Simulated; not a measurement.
# Which arrangement of a defect in corundum Al2O3 is lowest?

Calculated with an electronic-structure code (density functional theory, PAW, plane waves); no spin–orbit coupling unless a column names it. Supercell Al48O72Ag, charge +1, a = 9.548 Å, b = 9.548 Å, c = 13.014 Å, α = 90.00°, β = 90.00°, γ = 120.00°, the single k point (¼, ¼, ¼) without its symmetry partners. All starts hold the same atoms, so total energies compare directly. Each was relaxed with PBEsol in a fixed cell; other functionals are single points on PBEsol atoms.

Starts (places in fractions of the cell):
- start 1: Ag started in the widest void at (0.496, 0.490, 0.500)
- start 2: Ag started on an Al site and Al started in the widest void, 1.85 Å apart on the ideal sites at (0.500, 0.500, 0.352; 0.524, 0.502, 0.493)
- start 3: Ag started at a second open point at (0.502, 0.478, 0.507)
- start 4: Ag started on an O site and O started in the widest void, 1.93 Å apart on the ideal sites at (0.680, 0.514, 0.583; 0.672, 0.343, 0.667)

Task: Which start is likely to end lowest, and by about how much?

Result: PBEsol: start 1, start 3, start 4 (one structure), by 0.70 eV over the next; HSE06: start 1, start 3, start 4 (one structure), by 0.53 eV over the next.

| start | PBEsol energy above the lowest (eV) | HSE06 energy above the lowest (eV) | moment (μB; PBEsol, HSE06) | nearest atoms at the end (Å) |
| --- | --- | --- | --- | --- |
| start 1 | 0.00 | 0.00 | 0 (no spin) | O 2.11, O 2.13, O 2.15, O 2.22 |
| start 2 | 0.70 | 0.53 | 0 (no spin) | O 2.04, O 2.14, O 2.14, O 2.21 |
| start 3 | 0.00 | 0.00 | 0 (no spin) | O 2.11, O 2.14, O 2.15, O 2.22 |
| start 4 | 0.00 | 0.00 | 0 (no spin) | O 2.11, O 2.11, O 2.17, O 2.19 |

The functionals agree on the lowest. By HSE06 the Boltzmann weight of the second against the lowest is about 0.002 at 1000 K, before site counts and vibrations. In start 4 an atom moved over 1.2 Å, so the end is another structure than the start's name says.

Nearest atoms count from the first placed atom, else from the first vacant site. Each end is a point of small forces, not tested as a minimum, and a lower structure may exist that no start reached.

Wall-clock times with 121 atoms in the input: PBEsol relaxation (4 runs), 12 to 23 s each; HSE06 single point (4 runs), 37 to 39 s each. They ran on one NVIDIA H100 GPU, with 4 threads of AMD EPYC 7R13. Launch command: `dft run in.yaml --threads 4 --pin off --max-ram 42750MiB --runs-dir r --events-out ev --progress --plain --backend cuda --devices 0, --max-vram 37GiB`. The times give a sense of scale, and aren't a controlled comparison. The hosts were shared, and the program was a development build.
